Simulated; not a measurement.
# A decomposition energy, worked out: Hf4Br

Computed with DFT PBE, scalar-relativistic, plane waves, PAW. Settings: cutoff 420 eV, Γ-centred meshes spaced at most about 0.3 Å⁻¹, and about 0.25 Å⁻¹ or finer for metals (2π included), Gaussian smearing. No spin polarisation.

The zero of energy is the elements' standard structures at the same level; no fitted shifts are applied. The references include crystalline Br.

Temperature and zero-point effects are left out. Weakly bound directions are ill-defined at this level, which has no dispersion term (HfBr4 Pa-3). Spin–orbit coupling, which can matter for Hf, is left out. A magnetic state wasn't ruled out in cells without spin, among them Hf4Br Cmmm. The reference form of Br is held partly by dispersion forces, which this level lacks.

A trial structure of Hf4Br (reached from: OsCl4 type (Cmmm); relaxed: space group Cmmm (No. 65), a = 8.266 Å, b = 8.526 Å, c = 3.309 Å) has a formation energy of 0.094 eV/atom. At its composition the lowest mixture among the elements and 2 reference phases computed alike (others may be missing) consists of these:

```tsv
phase	source	ΔE_f (eV/atom)
Hf (solid)	element	-0.001
HfBr4 (Pa-3)	Materials Project	-1.379
```

The lowest database cell of Hf (-0.001) lies slightly below the reference, hence the non-zero entry.

Question: Write the balanced decomposition and find its energy per atom, per formula unit and per mole of formula units.

Answer: Balancing Hf and Br gives 4 Hf4Br → 15 Hf + HfBr4. The left side holds 20 atoms, and the products take 15/20 (Hf) and 5/20 (HfBr4) of them. The mixture therefore lies at 15/20 × (-0.001) + 5/20 × (-1.379) = -0.346 eV/atom. The reaction energy is -0.346 − (0.094) = -0.440 eV/atom. Times 5 atoms that is -2.200 eV per Hf4Br, and times 96.485 it is -212 kJ per mole of Hf4Br. Decomposition is downhill, so the trial structure is unstable against this mixture.
